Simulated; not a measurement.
**Decay constant k against gap: a fit and a prediction**

Computed values for 12 crystals follow; one value of decay constant k is withheld.

Methods, by column (unnamed code with an older set of its potentials): gap, decay constant k: r²SCAN, complex band structure, on cells taken as filed or relaxed beforehand.

No claim is made that these are known or stable phases: MgSe (zinc blende); SiO2 (P6₃22, hP12); Ga2AsP (R3m, hR4). Of the phases: tetragonal HfO2 is a high-temperature form. Cells under pressure at the level used (negative: too large): BN −5 GPa, sapphire −7 GPa, HfO2 4 GPa. Spin–orbit coupling is left out unless named; no shift is given for CdS, KTaO3, MgSe (zinc blende), La2O3, Ga2AsP (R3m, hR4), HfO2.

| crystal | gap on the mesh (eV) | k at mid-gap (1/Å) |
|---|---|---|
| CdS (wurtzite) | 1.62 | 0.125 |
| BN (wurtzite) | 5.79 | 0.397 |
| KTaO3 (cubic perovskite) | 2.63 | [?] |
| MgSe (zinc blende) | 3.36 | 0.226 |
| sapphire (α-Al2O3) | 6.76 | 0.394 |
| β-Si3N4 | 5.00 | 0.392 |
| SiO2 (P6₃22, hP12) | 6.17 | 0.524 |
| lonsdaleite | 3.59 | 0.313 |
| La2O3 (P-3m1) | 4.22 | 0.419 |
| Ga2AsP (R3m, hR4) | 1.46 | 0.090 |
| ZnS (4H polytype) | 2.75 | 0.175 |
| HfO2 (P4₂/nmc) | 5.31 | 0.378 |

### Question
Fit ln(decay constant k) = c + m × ln(gap) by least squares to the 11 complete rows, with the units of the table, and predict the withheld value.

### Answer
Logarithms (x, y): CdS (0.482, −2.079); BN (1.756, −0.924); MgSe (zinc blende) (1.212, −1.487); sapphire (1.911, −0.931); β-Si3N4 (1.609, −0.936); SiO2 (P6₃22, hP12) (1.820, −0.646); lonsdaleite (1.278, −1.162); La2O3 (1.440, −0.870); Ga2AsP (R3m, hR4) (0.378, −2.408); ZnS (1.012, −1.743); HfO2 (1.670, −0.973). Means: x̄ = 1.324, ȳ = −1.287. Sums of products about the means: Sxx = 2.707, Sxy = 2.827. Slope m = 2.827/2.707 = 1.04; intercept c = −1.287 − (1.04) × 1.324 = −2.664; r² = 0.92. For KTaO3, x = 0.967, so y = −2.664 + (1.04) × 0.967 = −1.658 and decay constant k = e^(−1.658) = 0.191 1/Å.

The calculation gives 0.287 1/Å, 50 % above the estimate. The fitted rows scatter by 17 % (standard error of the fit), so this miss is over twice the scatter, in the logarithm; the row farthest from the line is La2O3. The usual reason for the trend: in a two-band picture k at mid-gap grows as the square root of gap times mass. The line is a summary of these rows, no law.

k is the slowest decay at mid-gap among the planes computed for each crystal, and the gap is the functional's own. Where several phases of a formula are at hand, those over 0.1 eV/atom above the lowest were not drawn (by r²SCAN where it compared them, else by the largest value; a layered or molecular lowest phase counts only with a dispersion term); other phases could lie lower still. Crystals of Pb, Bi, Tl or Hg, those whose gap spin–orbit coupling moves by over 0.3 eV, and those of Te, I or Sb with no such test at hand were not drawn. The rows are a sample with a lean to familiar crystals, kept because the fitted rows follow a line with r² over 0.75 in the expected sense, which many samples do not; the withheld row is never an end of the range. Limits of the draw: gap over 1 eV, no layered crystals, primitive or conventional cells alone; no unfamiliar magnets, and cubic perovskites only if shown or known to be stable. As a rule kept out of such tables: 4f compounds, open-shell compounds run without a Hubbard term, cells found unstable in the tests at hand, cells close to a higher symmetry, and runs set to a pressure or over 12 % in volume from the crystal's fullest run.
